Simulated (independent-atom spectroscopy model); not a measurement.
Calculated thin-foil intensities (RBEB ionisation, xraylib yields and rates) for an ideal detector. Only a fixed set of main lines is modelled (Kα, Kβ; from Sc Lℓ, Lη, Lα, Lβ1-4,6,15, Lγ1-3; from Gd Mα and Mβ, which are rough), and Siegbahn partners within 80 eV are merged at their weighted mean. Lines under 0.5 % are left out. Conditions: 300 keV beam, spectrum up to 20 keV.

Question: Every element of the compound shows at least one peak. Which elements are present, and in what ratio?

```csv
energy (keV),relative intensity
0.277,48.7
0.348,9.3
0.353,4.5
0.396,10.1
0.400,5.1
0.468,2.8
0.615,2.5
0.628,0.67
0.705,23.5
0.718,6.7
0.792,1.3
4.089,100.0
4.460,12.8
6.400,33.7
7.058,4.5
```

In this model the signal per atom, relative to the largest, is 0.362 for the peak at 0.277, 0.989 for the peak at 4.089, 1.00 for the peak at 6.400.

Answer: Sc₃FeC₄. Assignments: 0.277 C Kα1,2, 0.348 Sc Lℓ, 0.353 Sc Lη, 0.396 Sc Lα1,2, 0.400 Sc Lβ1, 0.468 Sc Lβ3,4, 0.615 Fe Lℓ, 0.628 Fe Lη, 0.705 Fe Lα1,2, 0.718 Fe Lβ1, 0.792 Fe Lβ3,4, 4.089 Sc Kα1,2, 4.460 Sc Kβ1,3, 6.400 Fe Kα1,2, 7.058 Fe Kβ1,3. Intensity over signal per atom gives C 48.7/0.362 ≈ 130, Sc 100.0/0.989 ≈ 100, Fe 33.7/1.00 ≈ 34, in the ratio 4 : 3 : 1.
